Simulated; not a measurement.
**A free-standing layer: InTe (GaSe-type layer)**

A guessed layer is relaxed in its plane on PAW files, symmetry kept. The start:

```
In Te
1.0
     4.34000    0.00000    0.00000
    -2.17000    3.75855    0.00000
     0.00000    0.00000   22.00000
In Te
2 2
Direct
  0.33333 0.66667 0.56455
  0.33333 0.66667 0.43545
  0.66667 0.33333 0.62182
  0.66667 0.33333 0.37818
```

Level of theory: DFT with LDA, scalar-relativistic, in the program; a Γ-centred 12×12×1 k mesh, Fermi–Dirac smearing of 0.02 eV, no spin polarisation. LAPW: all electrons, basis error target 1 meV/atom; PAW: frozen-core files, cutoff 420 eV.

The relaxation takes a 9×9×1 mesh and no images along the normal. Single points take 16 Å of vacuum and a dipole correction. Whether the layer is stable against distortions or other structures wasn't tested.

Spin–orbit coupling is left out, which matters for the heavy atoms. The PAW files were made under PBE.

Task: What geometry does it relax to?

Result: a = 4.239 Å, 5.485 Å between the outer atoms, shortest distance 2.732 Å. The cell:
```yaml
crystal:
  lattice:
    - [4.23892, 0.00000, 0.00000]
    - [-2.11946, 3.67101, 0.00000]
    - [0.00000, 0.00000, 21.48450]
  atoms:
    - { symbol: In, position: [0.33333, 0.66667, 0.56358] }
    - { symbol: In, position: [0.33333, 0.66667, 0.43642] }
    - { symbol: Te, position: [0.66667, 0.33333, 0.62764] }
    - { symbol: Te, position: [0.66667, 0.33333, 0.37236] }
```

Task: What are its gap and its levels against the vacuum?

Result: LAPW: gap 1.66 eV, valence top 5.65 eV below the vacuum level. PAW: gap 1.66 eV, valence top 5.65 eV below the vacuum level.

Task: How does its energy compare with the elements (In bct, Te trigonal Te)?

Result: It lies at -0.238 eV/atom by LAPW and -0.238 eV/atom by PAW. LDA tends to overbind the layered or molecular reference states.

Task: Both vectors of the plane are scaled by 1.1, heights and fractions held. What does LAPW give on a 9×9×1 mesh?

Result: The energy rises by 175.6 meV/atom, the mean stress in the plane is -5.7 N/m (positive in compression), and the sheet is: gap 0.66 eV, valence top 5.70 eV below the vacuum level. Read as harmonic, ΔE/(A·ε²) = C11 + C12 ≈ 72 N/m with the atoms clamped, a rough figure, since a strain of this size isn't harmonic. The energy difference spans two meshes, which adds about a meV/atom of noise.

Task: Both vectors of the plane are scaled by 0.92, heights and fractions held. What does LAPW give?

Result: The energy rises by 191.4 meV/atom, the mean stress in the plane is 12.1 N/m (positive in compression), and the sheet is: gap 1.52 eV, valence top 5.09 eV below the vacuum level. Read as harmonic, ΔE/(A·ε²) = C11 + C12 ≈ 120 N/m with the atoms clamped, a rough figure, since a strain of this size isn't harmonic.

Run times: 7 timed runs behind this (inputs of 4 atoms) needed 22 s to 3 min of wall time each (median 80 s), on 2 threads of Intel Xeon Platinum 8259CL (Skylake/Cascade Lake). Launch command: `dft run input.yaml --threads 2 --pin off --max-ram 5120MiB --backend cpu --events-out ev --progress --plain --runs-dir out`. The hosts were shared, and the program was a development build.
